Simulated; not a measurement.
```cif
data_Al4N4
_chemical_formula_sum 'Al4 N4'
_space_group_name_H-M_alt 'P42/mnm'
_space_group_IT_number 136
_space_group_name_Hall '-P 4n 2n'
_cell_length_a 5.32952
_cell_length_b 5.32952
_cell_length_c 3.12193
_cell_angle_alpha 90.000
_cell_angle_beta 90.000
_cell_angle_gamma 90.000
loop_
_atom_site_label
_atom_site_type_symbol
_atom_site_symmetry_multiplicity
_atom_site_Wyckoff_symbol
_atom_site_fract_x
_atom_site_fract_y
_atom_site_fract_z
_atom_site_occupancy
Al1 Al 4 g 0.17697 0.17697 0.50000 1
N1 N 4 f 0.31542 0.31542 0.00000 1
```

Question: Treat the ions as point charges Al +3, N -3: what are the Madelung potentials and the lattice sum per formula unit?

Answer: Ewald energy -111.76 eV per AlN (-10783 kJ/mol). Potentials: Al (4g) -37.20 V, N (4f) 37.31 V (zero of potential: the cell average). This is the point-charge term alone, without repulsion, polarisation or covalency.

Cell and atoms are relaxed ones (PBE, not spin-polarised, no dispersion term). The cell is a decorated prototype, which may or may not be a known phase. By spglib and pymatgen, symprec 0.01 Å.
